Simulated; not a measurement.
AlPt₃C (anti-perovskite, space group No. 221) at seven volumes, DFT-PBEsol with PAW potentials, scaled uniformly. One row is withheld.

| V (Å³/atom) | P (GPa) |
|---|---|
| 12.845 | 27.19 |
| 13.268 | 16.51 |
| 13.692 | 7.53 |
| 14.115 | 0.00 |
| 14.538 | -6.32 |
| 14.962 | -11.61 |
| 15.385 | ? |

### Question
Fit the shown pressures and predict the withheld one.

### Answer
Third-order Birch–Murnaghan: P = (3/2)B₀(x^(7/2) − x^(5/2))[1 + (3/4)(B′ − 4)(x − 1)] with x = (V₀/V)^(2/3). Least squares on the six rows gives V₀ = 14.115 Å³/atom, B₀ = 229.5 GPa, B′ = 4.83. At V = 15.385, x = 0.9442 and P = -16.07 GPa. The run itself gave -16.03 GPa.

Space group Pm-3m (anti-perovskite). The start of the workflow was typed in or built on a structure type; neither database checked (COD, Materials Project) lists it. Its standing as an ambient phase is unchecked. The cell was relaxed with PBEsol under the symmetry of its start. At this level the phase is dynamically unstable (imaginary phonons). No spin polarisation was allowed. Its formation energy is positive at this level, so it is also unstable against decomposition into the elements. Spin–orbit coupling is left out wherever it is not named.

Potentials: the earlier of the program's two PAW sets. The files were generated under PBE; for other functionals the program regenerates the frozen cores, and for LDA and PBEsol the local potential too.
